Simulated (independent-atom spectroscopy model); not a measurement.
# X-ray reflectivity of IrO₂ / Si

Simulated: specular X-ray reflectivity by Parratt recursion with Névot-Croce roughness and Henke factors; no beam divergence or background; θ is the grazing angle of incidence, not 2θ. Photon energy 10000 eV; layers from the top.

```tsv
layer	density (g/cm³)	thickness (nm)	roughness of its top (nm)
IrO₂	10.9	4.64	0.19
Si	2.33	substrate	0.63
```

(θ (°), log₁₀ R): (0.100, -0.02), (0.150, -0.03), (0.200, -0.15), (0.250, -0.30), (0.300, -0.45), (0.350, -0.62), (0.400, -0.80), (0.450, -1.00), (0.500, -1.22), (0.550, -1.46), (0.600, -1.73), (0.650, -2.03), (0.700, -2.38), (0.750, -2.77), (0.800, -3.17), (0.850, -3.35), (0.900, -3.25), (0.950, -3.13), (1.000, -3.05), (1.050, -3.03), (1.100, -3.05), (1.150, -3.10), (1.200, -3.18), (1.250, -3.29), (1.300, -3.42), (1.350, -3.58), (1.400, -3.74), (1.450, -3.90), (1.500, -4.03), (1.550, -4.12), (1.600, -4.16), (1.650, -4.18), (1.700, -4.18), (1.750, -4.19), (1.800, -4.20), (1.850, -4.24), (1.900, -4.28), (1.950, -4.34), (2.000, -4.41), (2.050, -4.48)

The reflectivity stays below one half from 0.3° on. Away from its ends the grid shows 1 minimum deeper than 0.02 in log₁₀ R, and log₁₀ R is -4.5 at 2.05°.
